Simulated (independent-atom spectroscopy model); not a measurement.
X-ray reflectivity of ZnO / La₂O₃ / LiNbO₃ / TiO₂ / Al₂O₃

Model calculation of the specular X-ray reflectivity by Parratt recursion with Névot-Croce roughness and Henke factors; no beam divergence or background; θ is the grazing angle of incidence, not 2θ. Photon energy 8047.8 eV; layers from the top.

```tsv
layer	density (g/cm³)	thickness (nm)	roughness of its top (nm)
ZnO	5.52	2.82	0.26
La₂O₃	6.38	27.9	0.24
LiNbO₃	4.16	12.2	0.27
TiO₂	4.22	45.1	0.45
Al₂O₃	3.95	substrate	0.62
```

(θ (°), log₁₀ R): (0.060, -0.01), (0.070, -0.01), (0.080, -0.01), (0.090, -0.01), (0.100, -0.02), (0.110, -0.02), (0.120, -0.02), (0.130, -0.02), (0.140, -0.02), (0.150, -0.03), (0.160, -0.03), (0.170, -0.03), (0.180, -0.03), (0.190, -0.04), (0.200, -0.04), (0.210, -0.05), (0.220, -0.05), (0.230, -0.06), (0.240, -0.06), (0.250, -0.07), (0.260, -0.08), (0.270, -0.09), (0.280, -0.11), (0.290, -0.13), (0.300, -0.15), (0.310, -0.18), (0.320, -0.23), (0.330, -0.30), (0.340, -0.39), (0.350, -0.52), (0.360, -0.66), (0.370, -0.76), (0.380, -0.81), (0.390, -0.86), (0.400, -0.92), (0.410, -1.01), (0.420, -1.12), (0.430, -1.25), (0.440, -1.36), (0.450, -1.42)

The reflectivity stays below one half from 0.34° on. Away from its ends the grid shows no minima deeper than 0.02 in log₁₀ R, and log₁₀ R is -1.4 at 0.45°.
